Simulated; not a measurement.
TeMo (rock salt), relaxed and computed with several functionals (plane waves, PAW).

```json
[
 {"functional": "PBEsol", "a (Å)": "5.489", "ΔH_f (eV/atom)": "0.88", "B₀ by P(V) fit (GPa)": "129"},
 {"functional": "PBE", "a (Å)": "5.566", "ΔH_f (eV/atom)": "0.91", "B₀ by P(V) fit (GPa)": "113"},
 {"functional": "r²SCAN", "a (Å)": "5.549", "ΔH_f (eV/atom)": "0.93", "B₀ by P(V) fit (GPa)": "118"}
]
```

Typed or built starts, not in the databases checked: TeMo, rock salt. Unstable at this level: TeMo, rock salt with PBEsol; TeMo, rock salt with r²SCAN. All cells were relaxed under the symmetry of their starts (and spin orders); stability against distortions was not tested throughout. Rows with no word on spin ran without spin polarisation. Scalar-relativistic: spin–orbit coupling is off unless named, which matters more the heavier the elements.

Potentials: the later of the program's two PAW sets.

The program is a plane-wave DFT code.

Formation energies count from the lowest solids of the elements computed at the same level, not from gases.
